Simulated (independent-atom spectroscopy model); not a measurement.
Model calculation of the angle-resolved photoelectron peak ratio of a uniform film on a substrate, with effective attenuation lengths from TPP-2M inelastic mean free paths (nominal band gaps) corrected for elastic scattering by the single-scattering albedo, Dirac-Hartree-Slater cross sections, magic-angle geometry in the dipole approximation. Angles are from the surface normal. Film LiNbO₃ (4.64 g/cm³) on Si (2.33 g/cm³), photon energy 1486.7 eV, peaks O 1s (film) and Si 2s (substrate).

Attenuation lengths: 1.67 nm for the film peak in the film, 2.22 nm for the substrate peak in the film and 2.75 nm in the substrate.

Problem. The model is R = R∞·[1 − exp(−d/(L_f cos θ))]/exp(−d/(L_s cos θ)), with L_f and L_s the lengths of the film and substrate peaks in the film, and R∞ = 2.100 the ratio of the two bulk signals. How thick is the film?

```tsv
emission angle (°)	film/substrate ratio
0	80.5
10	85.2
20	102
30	142
40	247
```

Solution. d = 8.1 nm. At normal emission 1 − exp(−d/L_f) = 0.992 and exp(−d/L_s) = 0.0259, which gives R ≈ 80.5.
